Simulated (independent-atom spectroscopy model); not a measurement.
**X-ray reflectivity of MgF₂ / ZrO₂ / GaN**

Simulated: specular X-ray reflectivity by Parratt recursion with Névot-Croce roughness and Henke factors; no beam divergence or background; θ is the grazing angle of incidence, not 2θ. Photon energy 17479.3 eV; layers from the top.

| layer | density (g/cm³) | thickness (nm) | roughness of its top (nm) |
| --- | --- | --- | --- |
| MgF₂ | 2.94 | 8.32 | 0.66 |
| ZrO₂ | 5.2 | 13.5 | 0.23 |
| GaN | 6.15 | substrate | 0.64 |

```
θ (°)  log₁₀ R
 0.07     0.00
 0.09     0.00
 0.11    -0.01
 0.13    -0.02
 0.15    -0.24
 0.17    -1.48
 0.19    -2.48
 0.21    -1.75
 0.23    -1.78
 0.25    -2.17
 0.27    -2.60
 0.29    -2.49
 0.31    -2.48
 0.33    -2.79
 0.35    -3.58
 0.37    -4.99
 0.39    -3.88
 0.41    -4.05
 0.43    -4.27
 0.45    -3.67
 0.47    -3.41
 0.49    -3.43
 0.51    -3.66
 0.53    -4.05
 0.55    -4.24
 0.57    -4.25
 0.59    -4.45
 0.61    -4.98
 0.63    -5.13
 0.65    -4.76
 0.67    -4.70
 0.69    -4.80
 0.71    -4.77
 0.73    -4.62
 0.75    -4.55
 0.77    -4.64
 0.79    -4.90
 0.81    -5.32
 0.83    -5.81
 0.85    -6.09
 0.87    -5.99
 0.89    -5.66
 0.91    -5.41
 0.93    -5.31
 0.95    -5.34
 0.97    -5.44
 0.99    -5.54
 1.01    -5.58
 1.03    -5.62
 1.05    -5.71
 1.07    -5.84
 1.09    -5.99
 1.11    -6.11
 1.13    -6.15
 1.15    -6.12
 1.17    -6.05
 1.19    -5.99
 1.21    -5.98
 1.23    -6.03
 1.25    -6.12
```

The reflectivity stays below one half from 0.17° on. Away from its ends the grid shows 8 minima deeper than 0.02 in log₁₀ R, and log₁₀ R is -6.1 at 1.25°.
